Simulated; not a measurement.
Formation energies at 0 K from DFT-PBE with PAW potentials, against the elements in the same set-up, with no fitted corrections:

| phase | ΔH_f (eV/atom) |
|---|---|
| CoSi2, fluorite or antifluorite type | -0.465 |
| Co2Si, Pnma (Co on 4c, Co on 4c, Si on 4c) | -0.444 |

### Question
Is CoSi, P2_13 (Co on 4a, Si on 4a) stable against these phases and the elements? Estimate its formation energy too.

### Answer
Its ΔH_f is -0.604 eV/atom. The lowest competing mixture is 0.50 Co2Si + 0.50 CoSi2 (fractions of atoms) at -0.454 eV/atom, so it lies 150 meV/atom below it and is stable within this set. The full set behind this holds at least three quarters of the ordered compounds of these elements in the selection from the Crystallography Open Database that was checked; others could change the result.

Spin orders computed, not proven ground states: Co2Si, Pnma (Co on 4c, Co on 4c, Si on 4c) ferromagnetic. All cells were relaxed under the symmetry of their starts (and spin orders); stability against distortions was not tested throughout. Rows with no word on spin ran without spin polarisation.

Potentials: the earlier of the program's two PAW sets.

Formation energies count from the lowest solids of the elements computed at the same level, not from gases.
